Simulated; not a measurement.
TiCdO₃:
```xyz
10
Lattice="2.6156 1.5101 4.9338 -2.6156 1.5101 4.9338 0.0000 -3.0203 4.9338" Properties=species:S:1:pos:R:3 pbc="T T T"
Ti     0.0000     0.0000    12.5873
Ti     0.0000     0.0000     2.2140
Cd     0.0000     0.0000     9.4220
Cd     0.0000     0.0000     5.3793
O      0.9566     1.7645     6.3029
O     -0.9566    -1.7645     8.4984
O     -2.0064    -0.0538     6.3029
O      2.0064     0.0538     8.4984
O      1.0498    -1.7106     6.3029
O     -1.0498     1.7106     8.4984
```

Cartesian axes are those of the cell as given.

Q: Give the high-frequency dielectric tensor and the Born effective charge tensors of the independent atoms from DFPT, the unnamed program at the PBEsol level (PAW).

A: 
ε∞:
```
6.03  0.00  0.00
0.00  6.03  0.00
0.00  0.00  5.27
```
Z* of atom 1 (Ti), rows: field, columns: displacement, in e:
```
 5.84  -0.08   0.00
 0.08   5.84   0.00
 0.00   0.00   3.61
```
Z* of atom 3 (Cd), rows: field, columns: displacement, in e:
```
 2.57  -0.01   0.00
 0.01   2.57   0.00
 0.00   0.00   2.92
```
Z* of atom 5 (O), rows: field, columns: displacement, in e:
```
-3.55   0.67  -0.73
 0.61  -2.05  -0.41
-0.62  -0.35  -2.18
```

Static charges for comparison (Bader): Ti1 +2.21, Cd3 +1.27, O5 -1.16 e. Born charges measure polarisation by displacement and can exceed these by far.

Space group R-3. The first step of the workflow began from a Materials Project structure, measured or hypothetical; the Crystallography Open Database files this formula in space group No. 148, but the cells were not matched. Whether it is the stable phase at ambient conditions was not checked. The PBEsol relaxation kept the symmetry of its start; its stability against distortions is not shown here. The run is not spin-polarised. Spin–orbit coupling is left out wherever it is not named.

Potentials: the later of the program's two PAW sets.
